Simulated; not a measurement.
MgTe:
```yaml
crystal:
  lattice:
    - [4.57661, 0.00000, 0.00000]
    - [-2.28831, 3.96346, 0.00000]
    - [0.00000, 0.00000, 7.45604]
  atoms:
    - { symbol: Mg, position: [0.66667, 0.33333, 0.00068] }
    - { symbol: Mg, position: [0.33333, 0.66667, 0.50068] }
    - { symbol: Te, position: [0.66667, 0.33333, 0.62452] }
    - { symbol: Te, position: [0.33333, 0.66667, 0.12452] }
```

Relaxed with r²SCAN. Special points in fractions of this cell's reciprocal vectors: Γ (0.000, 0.000, 0.000); M (0.500, 0.000, 0.000); K (0.333, 0.333, 0.000); A (0.000, 0.000, 0.500); L (0.500, 0.000, 0.500); H (0.333, 0.333, 0.500).

**Question.** List the band energies nearest the valence-band maximum at these points for the unnamed program at the r²SCAN with spin–orbit coupling level (PAW).

**Answer.** In eV from the valence-band maximum; about four levels below and three above (degenerate sets whole), none deeper than 8.9 eV; points with the same levels are listed once.

```
k                    below                above
-  -----------------------  -------------------
Γ      0.00 0.00 0.00 0.00  2.90 2.90 3.34 3.34
M  -1.31 -1.31 -0.63 -0.63  3.39 3.39 4.16 4.16
K  -1.77 -1.53 -1.46 -1.46       3.65 3.65 5.80
A  -0.27 -0.27 -0.27 -0.27  3.84 3.84 3.84 3.84
L  -0.93 -0.93 -0.93 -0.93  3.46 3.46 3.46 3.46
H  -0.94 -0.94 -0.80 -0.80  4.19 4.19 4.20 4.20
```

Space group P6_3mc (wurtzite). The cell was relaxed with r²SCAN under the symmetry of its start; of distortions, only those at the zone centre were tested.

Potentials: the later of the program's two PAW sets.
